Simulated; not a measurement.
**PaTl (CsCl-type structure)**

Level of theory: DFT, PBEsol, scalar-relativistic, collinear spin; plane waves to 420 eV with PAW datasets, Γ-centred 8×8×8 mesh, 0.05 eV Gaussian smearing; PAW files: the program's generated set soft_2.

```yaml
crystal:
  lattice:
    - [3.72381, 0.00000, 0.00000]
    - [0.00000, 3.72381, 0.00000]
    - [0.00000, 0.00000, 3.72381]
  atoms:
    - { symbol: Pa, position: [0.00000, 0.00000, 0.00000] }
    - { symbol: Tl, position: [0.50000, 0.50000, 0.50000] }
```

The cell came from substitution into a structure type; no database entry of this phase was matched, which doesn't show that none exists.

Magnetic state: ferromagnetic, site spin moments Pa 0.74 μB.

The cell has space group Pm-3m (read at 0.01 Å). In it the stress is 0.03, 0.03, 0.03, 0.00, 0.00, 0.00 GPa and the largest force component 0.000 eV/Å. Each change below starts from this cell, without further relaxation. Stress is in GPa, positive in compression, in the order xx, yy, zz, yz, xz, xy; energies are counted from the cell above and are free energies with the smearing's entropy, which match forces and stress in a metal.

Problem. What happens when atom 2 (Tl) is moved by 0.08 Å along z?

Solution. The energy changes by 13.3 meV per cell, and the force on it along the shift is -0.333 eV/Å (−F/u = 4.16 eV/Å²). Stress: 0.27, 0.27, 0.00, 0.00, 0.00, 0.00.
```
atom  Fx (eV/Å)     Fy      Fz
 Pa1      0.000  0.000   0.333
 Tl2      0.000  0.000  -0.333
```
In a harmonic crystal the energy would rise by −½F·u = ½ × 4.16 × 0.08² eV = 13.3 meV, which matches.

Problem. What stress follows from an engineering strain of 3 % in yz, atoms carried along?

Solution. 0.12, 0.05, 0.05, -1.08, 0.00, 0.00 GPa; the energy changes by 5.3 meV per cell. Spin moments: Pa 0.70 μB.
The change of the stress over the strain gives a clamped-atom stiffness of about 36 GPa for this component.
In a harmonic crystal the energy would rise by V(½Cε² − σ₀ε), with σ₀ the stress of the unstrained cell, = 5.2 meV, which matches.

The equation of state at this level isn't smooth, a sign that the magnetic state shifts with volume and isn't converged in the mesh. No spin–orbit coupling, a notable omission for heavy elements. The run wasn't fully tested for a lower electronic state. Site moments are of spin, integrated over atomic spheres. Only parallel moments were tried, so the real magnetic order may be another.

Run times: 7 of the runs behind this (inputs of 2 atoms) took 4.2 to 34 s of wall time each (median 5 s), on 4 threads (processor not recorded). The program was a development build.
